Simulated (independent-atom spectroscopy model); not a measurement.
Simulated ion backscattering from a thin film (Rutherford cross sections with L'Ecuyer screening, mean atomic weights, no energy loss or resonances); ideal resolution, and atoms about as light as the ion give no peak. Conditions: 0.2 MeV ¹H ions, scattering angle 170°.

Problem. Which composition gives this spectrum?

| energy (keV) | relative intensity |
| --- | --- |
| 186.8 | 22.6 |
| 193.2 | 67.7 |
| 194.5 | 100.0 |

In this model the signal per atom, relative to the largest, is 0.226 for the peak at 186.8, 0.677 for the peak at 193.2, 1.00 for the peak at 194.5.

A. NdInNi
B. NdInNi₂
C. Nd₁₂InNi₆
D. Nd₂In₃Ni

Solution. A. Assignments: 186.8 Ni, 193.2 In, 194.5 Nd. Intensity over signal per atom gives Ni 22.6/0.226 ≈ 100, In 67.7/0.677 ≈ 100, Nd 100.0/1.00 ≈ 100, in the ratio 1 : 1 : 1.
